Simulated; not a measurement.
ZrTiB4:
```xyz
6
Lattice="3.0907 0.0000 0.0000 0.0000 3.3676 0.0000 0.0000 0.0000 5.3501" Properties=species:S:1:pos:R:3 pbc="T T T"
Ti     0.0000     0.0000     0.0000
B      1.5453     1.6838     0.8633
B      0.0000     1.6838     1.7447
Zr     1.5453     0.0000     2.6750
B      0.0000     1.6838     3.6054
B      1.5453     1.6838     4.4868
```

This is the PBEsol-relaxed structure.

All from plane-wave PAW PBEsol, unless another level is named. Predict the bulk modulus (Birch–Murnaghan fit).

254 GPa.

Predict the highest zone-centre frequency.

908 cm^-1.

Space group Pmmm. The start of the workflow was typed in or built on a structure type; neither database checked (COD, Materials Project) lists it. Its standing as an ambient phase is unchecked. The PBEsol relaxation kept the symmetry of its start; its stability against distortions is not shown here. No spin polarisation was allowed. As this level gives no gap, phonon frequencies hold no LO–TO term and depend on the k-mesh and smearing (Fermi–Dirac, 0.1 eV here).

Potentials: the earlier of the program's two PAW sets. The files were generated under PBE; for other functionals the program regenerates the frozen cores, and for LDA and PBEsol the local potential too.
